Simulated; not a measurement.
Ba₂TaBiO₆ in space group R-3 (No. 148; Ba on 6c, Ta on 3b, Bi on 3a, O on 18f) under volume change, PBEsol in a plane-wave PAW code, shape and atoms relaxed at each volume.

```json
[
 {"V (Å³/atom)": "14.131", "E − E(relaxed) (meV/atom)": "61.7", "P (GPa)": "15.34", "gap on the k-mesh (eV)": "2.13"},
 {"V (Å³/atom)": "14.597", "E − E(relaxed) (meV/atom)": "25.9", "P (GPa)": "9.42", "gap on the k-mesh (eV)": "2.26"},
 {"V (Å³/atom)": "15.063", "E − E(relaxed) (meV/atom)": "6.1", "P (GPa)": "4.34", "gap on the k-mesh (eV)": "2.36"},
 {"V (Å³/atom)": "15.529", "E − E(relaxed) (meV/atom)": "0.0", "P (GPa)": "-0.01", "gap on the k-mesh (eV)": "2.46"},
 {"V (Å³/atom)": "15.995", "E − E(relaxed) (meV/atom)": "5.5", "P (GPa)": "-3.71", "gap on the k-mesh (eV)": "2.53"},
 {"V (Å³/atom)": "16.461", "E − E(relaxed) (meV/atom)": "21.0", "P (GPa)": "-6.83", "gap on the k-mesh (eV)": "2.59"},
 {"V (Å³/atom)": "16.926", "E − E(relaxed) (meV/atom)": "44.8", "P (GPa)": "-9.47", "gap on the k-mesh (eV)": "2.64"}
]
```

Q: What does a third-order Birch–Murnaghan fit give for V₀, B₀ and B′?

A: V₀ = 15.53 Å³/atom, B₀ = 133 GPa, B′ = 4.3.

Q: How does the gap respond to pressure near equilibrium?

A: dE_g/d ln V ≈ 2.8 eV, so dE_g/dP = −(dE_g/d ln V)/B₀ ≈ -21 meV/GPa (for the gap sampled on this mesh).

The workflow started from a Materials Project entry (that database holds measured and hypothetical structures alike); the Crystallography Open Database copy checked does not list it. Its standing as an ambient phase is unchecked. Symmetry was held in the PBEsol relaxation; whether a distortion lowers the energy is not shown. The run is not spin-polarised. Scalar-relativistic: spin–orbit coupling is off unless named, which matters more the heavier the elements.

Potentials: the later of the program's two PAW sets.
